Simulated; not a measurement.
Stress against strain in Ge

```yaml
crystal:
  lattice:
    - [0.00000, 2.82877, 2.82877]
    - [2.82877, 0.00000, 2.82877]
    - [2.82877, 2.82877, 0.00000]
  atoms:
    - { symbol: Ge, position: [0.50000, 0.50000, 0.50000] }
    - { symbol: Ge, position: [0.75000, 0.75000, 0.75000] }
```

Atoms are numbered in the order listed.

The conventional cell has a = 5.658 Å, b = 5.658 Å, c = 5.658 Å, α = 90.00°, β = 90.00°, γ = 90.00°. Ge (atom 1) has 4 Ge at 2.45 Å as nearest neighbours.

Structure: COD 9011050, as refined from experiment and not relaxed.

Method: DFT, PBEsol, all-electron LAPW, scalar-relativistic.

Sampling and basis: a Γ-centred 11×11×11 k mesh, Fermi–Dirac smearing of 0.05 eV, basis error target 0.5 meV/atom, no spin polarisation.

The strain is applied along the Cartesian axes of the cell as listed (the other components stay zero). Fractional coordinates are held (clamped ions).

σ is the change of stress from the unstrained cell, whose pressure is 0.66 GPa (positive in compression); in σ tension is positive, so slopes are stress–strain coefficients at that pressure. In a metal the k mesh adds noise.

Only quantities that a quadratic follows smoothly over the whole series are listed; rougher ones are left out.

| εxx = εyy | σzz (GPa) | σxx (GPa) |
| --- | --- | --- |
| -0.0200 | -2.08 | -3.63 |
| -0.0100 | -0.97 | -1.71 |
| 0.0000 | 0.00 | 0.00 |
| 0.0200 | 1.66 | 2.96 |

Problem. Fit the series and read off the stiffness at zero strain.

Solution. Least-squares fits y = p0 + p1 x + p2 x² to the rows give σzz (GPa): p1 = 93.4, p2 = -540; σxx (GPa): p1 = 165, p2 = -860. So 2 C12 = 93 GPa and C11 + C12 = 165 GPa.

Problem. One run, at εxx = εyy = 0.0100, is withheld. Predict its row.

Solution. The fits give 0.89, 1.57; the run gave 0.87, 1.55.

Time and hardware: 5 timed runs behind this (inputs of 2 atoms) took 19 to 30 s of wall time each (median 28 s), on one thread of Intel Xeon Platinum 8488C (Sapphire Rapids). Launch command: `dft run input.yaml --threads 1 --pin off --max-ram 3072MiB --backend cpu --events-out ev --progress --plain --runs-dir out`. The hosts were shared, and the program was a development build.
